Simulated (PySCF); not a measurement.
A molecule has these computed properties:

| Quantity | Result |
|---|---|
| highest occupied level (B3LYP/def2-TZVP, PySCF; gas phase, geometry TPSSh-D3(BJ)/def2-SVP) | -7.03 eV |
| orbital gap (B3LYP/def2-TZVP, PySCF; gas phase, geometry TPSSh-D3(BJ)/def2-SVP) | 6.17 eV |
| highest occupied level (PBE/def2-TZVP, PySCF; gas phase, geometry TPSSh-D3(BJ)/def2-SVP) | -6.20 eV |
| dipole moment (PBE/def2-TZVP, PySCF; gas phase, geometry TPSSh-D3(BJ)/def2-SVP) | 0.45 D |
| mean static polarisability (B3LYP/def2-TZVP, PySCF; gas phase, geometry TPSSh-D3(BJ)/def2-SVP) | 93.1 bohr³ |
| dipole moment (B3LYP/def2-TZVP, PySCF; gas phase, geometry TPSSh-D3(BJ)/def2-SVP) | 0.34 D |
| mean static polarisability (PBE/def2-TZVP, PySCF; gas phase, geometry TPSSh-D3(BJ)/def2-SVP) | 95.5 bohr³ |
| orbital gap (PBE/def2-TZVP, PySCF; gas phase, geometry TPSSh-D3(BJ)/def2-SVP) | 4.57 eV |

Question: Which substance is it?
(A) C3H11BSi (SMILES CB(C)C[SiH3])
(B) C2H3F3 (SMILES CC(F)(F)F)
(C) C3H8Si2 (SMILES C=C1C[SiH2][SiH2]1)
(D) C3H4N2 (SMILES c1cn[nH]c1)

Answer: C, C3H8Si2 (SMILES C=C1C[SiH2][SiH2]1). The others differ: C3H11BSi (SMILES CB(C)C[SiH3]) has orbital gap 5.69 eV (PBE/def2-TZVP, PySCF; gas phase, geometry PBE0-D3(BJ)/def2-SVP) and highest occupied level -7.09 eV (PBE/def2-TZVP, PySCF; gas phase, geometry PBE0-D3(BJ)/def2-SVP); C3H4N2 (SMILES c1cn[nH]c1) has dipole moment 2.23 D (PBE/def2-TZVP, PySCF; gas phase, geometry B3LYP-D3(BJ)/def2-SVP) and mean static polarisability 46.1 bohr³ (PBE/def2-TZVP, PySCF; gas phase, geometry B3LYP-D3(BJ)/def2-SVP); C2H3F3 (SMILES CC(F)(F)F) has dipole moment 2.14 D (PBE/def2-TZVP, PySCF; gas phase, geometry B3LYP-D3(BJ)/def2-SVP) and mean static polarisability 28.5 bohr³ (PBE/def2-TZVP, PySCF; gas phase, geometry B3LYP-D3(BJ)/def2-SVP).
